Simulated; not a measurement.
Values for one crystal, relaxed and computed with DFT-PBE with PAW potentials; other levels are named.

```yaml
volume_per_atom: 21.97 Å³
band_gap: 0.27 eV (indirect)
Hole effective mass with spin–orbit coupling: 0.062, 0.22, 0.26 mₑ (principal values)
hole_effective_mass: 0.052, 0.25, 2.0 mₑ (principal values)
electron_effective_mass: 0.064, 0.096, 0.21 mₑ (principal values)
Gap with spin–orbit coupling: 0.23 eV
Electron effective mass with spin–orbit coupling: 0.064, 0.096, 0.21 mₑ (principal values)
```

Pick the material that matches.
A) NiO, nearly rock salt
B) SiS2, Ibam (Si on 4a, S on 8j)
C) SiGe, Pmma (Si on 2e, Ge on 2f)
D) Si3N4, P6_3/m (Si on 6h, N on 2d, N on 6h)

C, SiGe, Pmma (Si on 2e, Ge on 2f)

The start of the workflow was typed in or built on a structure type; neither database checked (COD, Materials Project) lists it. Its standing as an ambient phase is unchecked. The PBE relaxation kept the symmetry of its start; its stability against distortions is not shown here. Scalar-relativistic: spin–orbit coupling is off unless named, which matters more the heavier the elements.

Potentials: the earlier of the program's two PAW sets.
